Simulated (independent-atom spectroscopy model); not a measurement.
Neutron scattering length density of BiBrO

Material: BiBrO, density 8.126 g/cm³ (from a cell in the Crystallography Open Database). Computed from tabulated neutron scattering lengths and cross sections; absorption goes as the wavelength, and magnetic scattering is left out.

Input settings:

```yaml
task: "neutron"
elements: ["Bi", "Br", "O"]
counts: [1, 1, 1]
density: 8.126   # g/cm^3
wavelength: 1.0   # A
hydrogen: "none present"
```

Wavelength 1 Å.

| Quantity | Value |
| --- | --- |
| Scattering length density | 3.39 × 10⁻⁶ Å⁻² |
| Critical q | 0.0131 Å⁻¹ |
| Absorption coefficient | 0.0619 cm⁻¹ |
| Incoherent coefficient | 0.00174 cm⁻¹ |
| N × coherent cross section (no crystal structure) | 0.308 cm⁻¹ |
| 1/e length, absorption and incoherent | 157 mm |
| X-ray scattering length density at Cu Kα (rₑNΣf₁, Henke) | 55.0 × 10⁻⁶ Å⁻² |
